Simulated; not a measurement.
Consider the following.

BaClF (space group P4/nmm)

```
BaClF
1.0
    8.56714     0.00000     0.00000
    4.28357     4.28357     0.00000
    0.00000     0.00000     7.03814
Ba Cl F
4 4 4
Cartesian
  8.56714   2.14179   5.58981
  4.28357   2.14179   5.58981
  2.14179   0.00000   1.44833
  6.42536   0.00000   1.44833
  2.14179   0.00000   4.56803
  6.42536   0.00000   4.56803
  8.56714   2.14179   2.47010
  4.28357   2.14179   2.47010
  0.00000   0.00000   0.00000
  4.28357   0.00000   0.00000
 10.70893   2.14179   0.00000
  6.42536   2.14179   0.00000
```

A phonon eigenvector at M = (0.5, 0.5, 0.0) is frozen into this cell: atom i moves by Q times the vector below, so Q is the largest atomic displacement, in Å. The cell is held. It is one choice among 2 degenerate patterns. (q is in reciprocal vectors of the primitive cell; the cell shown is doubled to hold the pattern.)

| atom | x | y | z |
|---|---|---|---|
| Ba3 | 0.000 | 0.000 | 0.081 |
| Ba4 | 0.000 | 0.000 | -0.081 |
| Cl5 | 0.000 | 0.000 | -0.097 |
| Cl6 | 0.000 | 0.000 | 0.097 |
| F9 | -1.000 | 0.000 | 0.000 |
| F10 | 1.000 | 0.000 | 0.000 |
| F11 | 0.000 | 1.000 | 0.000 |
| F12 | 0.000 | -1.000 | 0.000 |

Atoms not listed stay in place.

The numbers are results of LDA (plane waves to 420 eV, PAW, scalar-relativistic), not measurements. k mesh 8×8×5 (Γ-centred), Fermi-Dirac smearing 0.05 eV. The energy includes the smearing's −TS. BaClF was relaxed with its symmetry unable to fall. ΔE is measured from the undisplaced structure.

The scan covers Q from -0.280 to 0.280 Å in 13 points.

Question: Which space group does the distorted structure have?

Answer: P4mm (No. 99), lowered from P4/nmm.

Question: Is this a single well or a double well?

Answer: A single well with its minimum at or next to zero displacement.

Question: What is the energy change at Q = 0.280 Å?

Answer: 1114 meV/cell.

Question: What harmonic wavenumber does the curvature at Q = 0 give?

Answer: 303 cm⁻¹.

(For displaced atoms, the force is minus the slope of the energy, and its curvature is a force constant, which sets phonon frequencies.)
